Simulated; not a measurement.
Relaxed-ion elastic tensor of MoS (CsCl type, Pm-3m) in GPa (Voigt order), PBEsol (plane waves, PAW); density 8.11 g/cm³, 13.11 Å³ per atom.

```
500  111  111  0.0  0.0  0.0
111  500  111  0.0  0.0  0.0
111  111  500  0.0  0.0  0.0
0.0  0.0  0.0  126  0.0  0.0
0.0  0.0  0.0  0.0  126  0.0
0.0  0.0  0.0  0.0  0.0  126
```

Is the crystal mechanically stable?

Yes: the smallest eigenvalue of C is 126 GPa.

Work out the Voigt, Reuss and Hill averages.

K_V = 241, K_R = 241, K_H = 241; G_V = 153, G_R = 147, G_H = 150 GPa.

Give Young's modulus, Poisson's ratio, Pugh's ratio and the universal anisotropy index.

E = 9KG/(3K + G) = 373 GPa; ν = 0.24; K/G = 1.60 (brittle by the Pugh limit of 1.75); A_U = 5G_V/G_R + K_V/K_R − 6 = 0.23.

Estimate the sound speeds and the Debye temperature.

v_l = √((K + 4G/3)/ρ) = 7370 m/s, v_t = √(G/ρ) = 4300 m/s, mean 4770 m/s; Θ = (h/k)(3n/4πV)^(1/3) v_m = 602 K.

Give the Zener ratio and Young's modulus along [100], [110] and [111].

A = 2C44/(C11 − C12) = 0.65; 1/E = S11 − 2(S11 − S12 − S44/2)Γ with Γ = 0, 1/4, 1/3 gives 459, 348, 322 GPa.

The cell is a constructed one: a structure type filled with these elements; neither database checked (COD, Materials Project) lists it. Whether it is the stable phase at ambient conditions was not checked. The PBEsol relaxation kept the symmetry of its start; its stability against distortions is not shown here. The run is not spin-polarised. As this level gives no gap, shear constants depend on the k-mesh and smearing (Fermi–Dirac, 0.1 eV here).

Potentials: the earlier of the program's two PAW sets. The files were generated under PBE; for other functionals the program regenerates the frozen cores, and for LDA and PBEsol the local potential too.
